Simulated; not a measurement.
Input:

Input:
```yaml
crystal:
  lattice:
    - [2.7610016715, 0.0, 0.0]
    - [-1.3805008357, 2.3910975874, 0.0]
    - [0.0, 0.0, 13.368]
  atoms:
    - { symbol: Re, position: [0.0, 0.0, 0.666667] }
    - { symbol: Re, position: [0.3333333333, 0.6666666667, 0.833333] }
    - { symbol: Re, position: [0.0, 0.0, 0.0] }
    - { symbol: Re, position: [0.3333333333, 0.6666666667, 0.166667] }
    - { symbol: Re, position: [0.0, 0.0, 0.333333] }
    - { symbol: Re, position: [0.6666666667, 0.3333333333, 0.5] }
kpoints:
  mp_grid: { grid: [14, 14, 3] }
hamiltonian:
  xc: r2scan
  pseudopotentials: { kind: paw }
scf:
  occupations: { method: gaussian, width: 0.1 }
relax:
  f_tol: 0.02
  max_steps: 150
  cell: {}
output: { eigenvalues: true }
```

Output (shortened):

```
Pseudopotential: Re, paw, valence charge 15
Functional definition: r2SCAN
Crystal: 6 atoms, lattice volume = 88.253 Å³
Basis set: ecut = 500 eV, 2161 PW (Γ), exchange–correlation on 96×96×400 points (64 copies of the dense FFT grid, shifted against one another)
Bands: 54, of which v1, the nominal top of the filled ones, is band 45 counted from 1 (44 counted from 0)
Symmetry: 12 space group operations
Space group: P-6m2 (ITA 187), of the structure as read, at distance tolerance 4.5e-5 Å
k-points: 48 of 588 (time reversal used)
SCF iter   1: F=—  HF=-65284.768994 eV  |F-HF|=—  |Δ(HF+E_count)|=         —  Δρ=1.12e-2  dr2=3.03e-1  dr2_τ=5.01e-1  ethr=1.77e-3  ⟨swp⟩=5.2  Hψ=8688  notcnv=0
preconditioner: auto → Kerker (q_TF=auto, 2.737 Å⁻¹)
SCF iter   2: F=—  HF=-65284.863968 eV  |F-HF|=—  |Δ(HF+E_count)|=   9.50e-2  Δρ=6.00e-3  dr2=2.48e-2  dr2_τ=4.66e-3  ethr=3.36e-4  ⟨swp⟩=1.0  Hψ=3025  notcnv=0  defer=1
SCF iter   3: F=—  HF=-65284.871848 eV  |F-HF|=—  |Δ(HF+E_count)|=   7.88e-3  Δρ=2.39e-3  dr2=9.18e-3  dr2_τ=1.40e-3  ethr=2.75e-5  ⟨swp⟩=2.0  Hψ=3417  notcnv=0  defer=1
SCF iter   4: F=—  HF=-65284.873136 eV  |F-HF|=—  |Δ(HF+E_count)|=   1.29e-3  Δρ=6.15e-4  dr2=1.09e-3  dr2_τ=1.37e-4  ethr=1.02e-5  ⟨swp⟩=2.1  Hψ=3242  notcnv=0  defer=1
SCF iter   5: F=—  HF=-65284.873187 eV  |F-HF|=—  |Δ(HF+E_count)|=   5.17e-5  Δρ=2.61e-4  dr2=9.17e-5  dr2_τ=1.50e-5  ethr=1.21e-6  ⟨swp⟩=1.9  Hψ=2879  notcnv=0  defer=1
SCF iter   6: F=—  HF=-65284.873186 eV  |F-HF|=—  |Δ(HF+E_count)|=   1.37e-6  Δρ=4.51e-5  dr2=1.07e-5  dr2_τ=5.02e-7  ethr=1.02e-7  ⟨swp⟩=2.0  Hψ=3413  notcnv=0  defer=18
SCF iter   7: F=—  HF=-65284.873186 eV  |F-HF|=—  |Δ(HF+E_count)|=   2.81e-7  Δρ=2.55e-5  dr2=2.14e-6  dr2_τ=3.15e-7  ethr=1.19e-8  ⟨swp⟩=1.6  Hψ=2529  notcnv=0  defer=20
SCF iter   8: F=-65284.873186 eV  HF=-65284.873186 eV  |F-HF|=1.38e-8  |Δ(HF+E_count)|=   1.18e-7  Δρ=7.26e-6  dr2=5.82e-8  dr2_τ=1.07e-8  ethr=1.11e-10  ⟨swp⟩=6.8  Hψ=9923  notcnv=0
SCF 1 converged in 8 iterations: F = -65284.873186 eV  dr2 = 5.82e-8
relax step   1: F+E_penalty+E_count = -65284.87318610 eV  Δ(F+E_penalty+E_count) = +0.000e0 eV  max|allowed force component| = 7.180e-2 eV/Å  Δτ_max = 0.0000 Å  P = -0.295 GPa  Ω = 88.253 Å³  (8 SCF iters, dr2 threshold 1.00e-7 eV, accepted)
Crystal: 6 atoms, lattice volume = 88.005 Å³
Basis set: ecut = 500 eV, 2149 PW (Γ), exchange–correlation on 96×96×400 points (64 copies of the dense FFT grid, shifted against one another)
iter 1 solved again at ethr=1.08e-5 eV; its pass at ethr=3.10e-3 eV (dr2=9.72e-3 eV) is discarded
SCF iter   1: F=—  HF=-65284.862835 eV  |F-HF|=—  |Δ(HF+E_count)|=         —  Δρ=1.23e-3  dr2=9.25e-3  dr2_τ=3.09e-2  ethr=1.08e-5  ⟨swp⟩=1.3  Hψ=8250  notcnv=0
preconditioner: auto → Kerker (q_TF=auto, 2.739 Å⁻¹)
SCF iter   2: F=—  HF=-65284.872697 eV  |F-HF|=—  |Δ(HF+E_count)|=   9.86e-3  Δρ=5.80e-4  dr2=7.56e-4  dr2_τ=1.13e-4  ethr=1.03e-5  ⟨swp⟩=2.2  Hψ=4301  notcnv=0
SCF iter   3: F=—  HF=-65284.872691 eV  |F-HF|=—  |Δ(HF+E_count)|=   6.03e-6  Δρ=2.70e-4  dr2=1.67e-4  dr2_τ=1.29e-5  ethr=8.40e-7  ⟨swp⟩=1.0  Hψ=2592  notcnv=0
SCF iter   4: F=—  HF=-65284.872686 eV  |F-HF|=—  |Δ(HF+E_count)|=   5.49e-6  Δρ=8.46e-5  dr2=2.54e-5  dr2_τ=4.10e-6  ethr=1.86e-7  ⟨swp⟩=2.0  Hψ=3333  notcnv=0
SCF iter   5: F=—  HF=-65284.872684 eV  |F-HF|=—  |Δ(HF+E_count)|=   1.46e-6  Δρ=3.25e-5  dr2=8.25e-7  dr2_τ=8.45e-8  ethr=2.83e-8  ⟨swp⟩=1.5  Hψ=2692  notcnv=0
SCF iter   6: F=—  HF=-65284.872684 eV  |F-HF|=—  |Δ(HF+E_count)|=   8.39e-8  Δρ=1.35e-5  dr2=4.34e-7  dr2_τ=9.27e-8  ethr=4.36e-10  ⟨swp⟩=6.2  Hψ=9128  notcnv=0
SCF iter   7: F=-65284.872684 eV  HF=-65284.872684 eV  |F-HF|=6.11e-10  |Δ(HF+E_count)|=   2.47e-8  Δρ=4.63e-6  dr2=1.65e-8  dr2_τ=2.21e-9  ethr=4.36e-10  ⟨swp⟩=3.6  Hψ=6981  notcnv=0
SCF 2 converged in 7 iterations: F = -65284.872684 eV  dr2 = 1.65e-8
relax step   2: F+E_penalty+E_count = -65284.87268430 eV  Δ(F+E_penalty+E_count) = +5.018e-4 eV  max|allowed force component| = 9.213e-2 eV/Å  Δτ_max = 0.0092 Å  P = +0.816 GPa  Ω = 88.005 Å³  energy of the carried Pulay correction = +5.750e-5 eV  (7 SCF …
Crystal: 6 atoms, lattice volume = 88.190 Å³
iter 1 solved again at ethr=3.87e-6 eV; its pass at ethr=3.10e-3 eV (dr2=3.48e-3 eV) is discarded
SCF iter   1: F=—  HF=-65284.870021 eV  |F-HF|=—  |Δ(HF+E_count)|=         —  Δρ=6.83e-4  dr2=3.36e-3  dr2_τ=1.05e-2  ethr=3.87e-6  ⟨swp⟩=1.2  Hψ=8156  notcnv=0
preconditioner: auto → Kerker (q_TF=auto, 2.738 Å⁻¹)
SCF iter   2: F=—  HF=-65284.873597 eV  |F-HF|=—  |Δ(HF+E_count)|=   3.58e-3  Δρ=3.27e-4  dr2=2.81e-4  dr2_τ=3.56e-5  ethr=3.74e-6  ⟨swp⟩=2.2  Hψ=4338  notcnv=0
SCF iter   3: F=—  HF=-65284.873599 eV  |F-HF|=—  |Δ(HF+E_count)|=   1.74e-6  Δρ=1.53e-4  dr2=5.05e-5  dr2_τ=4.66e-6  ethr=3.12e-7  ⟨swp⟩=1.0  Hψ=2592  notcnv=0
SCF iter   4: F=—  HF=-65284.873594 eV  |F-HF|=—  |Δ(HF+E_count)|=   4.82e-6  Δρ=5.16e-5  dr2=1.19e-5  dr2_τ=1.63e-6  ethr=5.61e-8  ⟨swp⟩=2.2  Hψ=3246  notcnv=0
SCF iter   5: F=—  HF=-65284.873592 eV  |F-HF|=—  |Δ(HF+E_count)|=   1.69e-6  Δρ=1.72e-5  dr2=2.61e-7  dr2_τ=2.73e-8  ethr=1.32e-8  ⟨swp⟩=1.2  Hψ=2602  notcnv=0
SCF iter   6: F=—  HF=-65284.873595 eV  |F-HF|=—  |Δ(HF+E_count)|=   2.52e-6  Δρ=6.10e-6  dr2=7.74e-8  dr2_τ=1.70e-8  ethr=2.90e-10  ⟨swp⟩=2.0  Hψ=3583  notcnv=0
SCF iter   7: F=—  HF=-65284.873595 eV  |F-HF|=—  |Δ(HF+E_count)|=   3.64e-9  Δρ=2.53e-6  dr2=6.14e-9  dr2_τ=8.56e-10  ethr=8.60e-11  ⟨swp⟩=1.8  Hψ=3023  notcnv=0
SCF iter   8: F=—  HF=-65284.873595 eV  |F-HF|=—  |Δ(HF+E_count)|=   1.59e-9  Δρ=7.20e-7  dr2=1.07e-9  dr2_τ=1.33e-10  ethr=6.82e-12  ⟨swp⟩=2.0  Hψ=3609  notcnv=0
SCF iter   9: F=-65284.873595 eV  HF=-65284.873595 eV  |F-HF|=0.00e0  |Δ(HF+E_count)|=  1.38e-10  Δρ=1.63e-7  dr2=2.41e-11  dr2_τ=1.19e-12  ethr=1.00e-12  ⟨swp⟩=3.9  Hψ=9533  notcnv=0
SCF 3 converged in 9 iterations: F = -65284.873595 eV  dr2 = 2.41e-11
relax step   3: F+E_penalty+E_count = -65284.87359451 eV  Δ(F+E_penalty+E_count) = -4.084e-4 eV  max|allowed force component| = 2.006e-3 eV/Å  Δτ_max = 0.0039 Å  P = -0.015 GPa  Ω = 88.190 Å³  energy of the carried Pulay correction = +1.457e-5 eV  (9 SCF iters, accepted)
Crystal: 6 atoms, lattice volume = 88.190 Å³
iter 1 solved again at ethr=9.86e-9 eV; its pass at ethr=3.10e-3 eV (dr2=8.87e-6 eV) is discarded
SCF iter   1: F=—  HF=-65284.873575 eV  |F-HF|=—  |Δ(HF+E_count)|=         —  Δρ=2.16e-6  dr2=5.86e-10  dr2_τ=5.61e-9  ethr=9.86e-9  ⟨swp⟩=4.0  Hψ=16377  notcnv=0
preconditioner: auto → Kerker (q_TF=auto, 2.738 Å⁻¹)
SCF iter   2: F=—  HF=-65284.873575 eV  |F-HF|=—  |Δ(HF+E_count)|=   6.57e-7  Δρ=1.16e-6  dr2=1.65e-10  dr2_τ=1.11e-10  ethr=1.00e-12  ⟨swp⟩=3.0  Hψ=5636  notcnv=0
SCF iter   3: F=-65284.873575 eV  HF=-65284.873575 eV  |F-HF|=1.46e-11  |Δ(HF+E_count)|=  5.09e-11  Δρ=2.76e-7  dr2=1.48e-11  dr2_τ=3.01e-11  ethr=1.00e-12  ⟨swp⟩=5.6  Hψ=9075  notcnv=0
SCF 4 converged in 3 iterations: F = -65284.873575 eV  dr2 = 1.48e-11
relax step   4: F+E_penalty+E_count = -65284.87357522 eV  Δ(F+E_penalty+E_count) = +1.929e-5 eV  max|allowed force component| = 2.006e-3 eV/Å  Δτ_max = 0.0000 Å  P = -0.015 GPa  Ω = 88.190 Å³  stress off target by 1.85e-2 GPa  SCF on the basis re-selected at …
basis re-selected at this cell: Δ(F+E_penalty+E_count) = +1.929e-5 eV, ΔP =  0.000 GPa vs the last step
the relaxation is at rest under the 12 symmetry operations that the run kept from its start: a minimum is not shown …
SCF converged after 3 iterations
Stability not checked: this state was not tested for a lower state beside it, because too few of the mixer's solves of this state at the end of the SCF gave a …
Free energy (F): -65284.873575 eV
Harris-Foulkes:  -65284.873575 eV  (|F-HF|=1.46e-11)
Internal energy: -65284.848675 eV  (E = F + TS)
E sigma→0 (E₀):  -65284.861125 eV
Entropy (-TS):   -0.024900 eV (-4.150 meV/atom)
Fermi energy:    23.860251 eV
--- Per-component energies (eV) ---
  E_band       = -520.878168
  E_kinetic    = 3251.599927
  E_local      = -4546.532297  (includes V_loc(G=0)·N_el)
  E_nonlocal   = 295.920741
  E_hartree    = 1634.159187
  E_xc         = -2322.221375
  E_vxc        = -2045.236551  (∫ρ·V_xc dr)
  E_paw        = -52135.015718  (= ΣΔE_a)
  E_vpaw       = -851.701387  (= ΣTr[D̂ρ^β])
  E_aug_tail   = -0.000204  (compensation charges beyond the density's cutoff)
  E_vtau       = 106.753167  (kinetic-family band-sum trace: ∫τ·v_τ [+ j·A + Jᵃ·Aᵃ] dr)
  E_ewald      = -11459.933713
  E_core_change = -2.825224  (= ΣΔE_core)
  E_smearing   = -0.024900  (= −TS)
  E_closure    =  0.000000  (closes the sum)
  Σ components = -65284.873575   (vs F -65284.873575, Δ=0.00e0)
  [band-id]    e_kinetic+e_local+e_nonlocal+2·e_hartree+e_vxc+e_vpaw+e_augmentation_tail+e_vtau = -520.878230   (vs E_band -520.878168, Δ=-6.17e-5)
--- Forces (eV/Å), atoms counted from 1 ---
  atom   1  Re     0.00000000     0.00000000     0.00200580
  atom   2  Re     0.00000000     0.00000000     0.00016378
  atom   3  Re     0.00000000     0.00000000     0.00000000
  atom   4  Re     0.00000000     0.00000000    -0.00016378
  atom   5  Re     0.00000000     0.00000000    -0.00200580
  atom   6  Re     0.00000000     0.00000000     0.00000000
  max |Σ_I F_I| component: 5.35e-17 eV/Å
--- Stress (GPa, compression-positive) ---
       -0.018487       0.000000       0.000000
        0.000000      -0.018487       0.000000
        0.000000       0.000000      -0.008450
  P = ⅓ Tr σ = -0.0151 GPa (-0.151 kbar)
--- Band table (eV; the first three rows and the last of 48) ---
  k-point 0: bands = ["-57.9337", "-57.8809", "-57.8690", "-57.8084", "-57.8066", "-57.7215", "-19.8496", "-19.5333", "-19.5161", "-18.8509", "-18.8463", "-18.7279", "-18.7279", "-18.6784", "-18.6784", "-18.6440", "-18.6440", "-18.5742", "-18.5742", …
  k-point 1: bands = ["-57.9332", "-57.8870", "-57.8599", "-57.8204", "-57.7980", "-57.7217", "-19.8150", "-19.6914", "-19.3154", "-19.0682", "-18.7265", "-18.7265", "-18.6856", "-18.6856", "-18.6655", "-18.6292", "-18.6292", "-18.5975", "-18.5975", …
  k-point 2: bands = ["-57.9284", "-57.8760", "-57.8643", "-57.8051", "-57.8034", "-57.7183", "-19.8287", "-19.5254", "-19.5087", "-18.8758", "-18.8713", "-18.7746", "-18.7433", "-18.7197", "-18.6920", "-18.6844", "-18.6574", "-18.6119", "-18.5984", …
  k-point 47: bands = ["-57.8050", "-57.7585", "-57.7582", "-57.7438", "-57.7437", "-57.6503", "-19.5908", "-19.5802", "-19.5282", "-19.4907", "-19.4513", "-19.4165", "-19.3448", "-19.3126", "-19.2897", "-19.2170", "-19.1665", "-19.0597", "-18.9734", …
--- Relaxed structure (3 steps of the walk, 2 accepted, 1 SCFs on fresh bases) ---
  F+E_penalty+E_count = -65284.87357522 eV   max|allowed force component| = 2.006e-3 eV/Å   (the final SCF, on the basis selected at the relaxed cell)
  cell:  # Å, volume = 88.1902 Å³
    - [2.7607206770682495, -2.8864561379943634e-11, 0.0]
    - [-1.3803603385091274, 2.3908542391085126, 0.0]
    - [-1.5146196413902876e-19, 0.0, 13.361175008092225]
  atoms:
    - { symbol: Re, position: [-1.2329012027062135e-17, -1.8503717079239975e-17, 0.6667428942945426] }
    - { symbol: Re, position: [0.33333333333333326, 0.6666666666666665, 0.8330418127583918] }
    - { symbol: Re, position: [-1.2335811384544452e-17, -1.850371707924006e-17, 0.0] }
    - { symbol: Re, position: [0.33333333333333326, 0.6666666666666665, 0.1669581872416081] }
    - { symbol: Re, position: [-1.2342610742026767e-17, -1.850371707924014e-17, 0.3332571057054573] }
    - { symbol: Re, position: [0.666666666666667, 0.3333333333333332, 0.5] }
```

Cost: about 60 core-seconds (a rough figure) on shared cores.

The start of the workflow was typed in or built on a structure type; neither database checked (COD, Materials Project) lists it. It is not the phase usual at ambient conditions (space group No. 194). The cell was relaxed with r²SCAN under the symmetry of its start; whether a distortion lowers the energy is not shown. No spin polarisation was allowed. Spin–orbit coupling is left out wherever it is not named.

Potentials: the later of the program's two PAW sets.

The program is a plane-wave DFT code.
